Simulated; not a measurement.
Q: Te2Ru in space group Pnnm (No. 58; Te on 4g, Ru on 2a) is relaxed with PBE (plane waves, PAW). What lattice parameters of the conventional cell result?

A: a = 5.348 Å, b = 6.467 Å, c = 4.068 Å.

Q: Give the free coordinates with the occupied sites.

A: In one choice of origin and axes:

```json
[
 {"atom": "Te", "site": "4g", "symmetry": "..m", "x": "0.2216", "y": "0.3664", "z": "0.0000"},
 {"atom": "Ru", "site": "2a", "symmetry": "..2/m", "x": "0.0000", "y": "0.0000", "z": "0.0000"}
]
```

Q: Is it a metal or does it have a gap at this level?

A: A gap of 0.28 eV, indirect.

The workflow started from a Materials Project entry (that database holds measured and hypothetical structures alike); the Crystallography Open Database files this formula in space group No. 58, but the cells were not matched. Its standing as an ambient phase is unchecked. The cell was relaxed with PBE under the symmetry of its start; whether a distortion lowers the energy is not shown. The run is not spin-polarised. Scalar-relativistic: spin–orbit coupling is off unless named, which matters more the heavier the elements.

Potentials: the earlier of the program's two PAW sets.
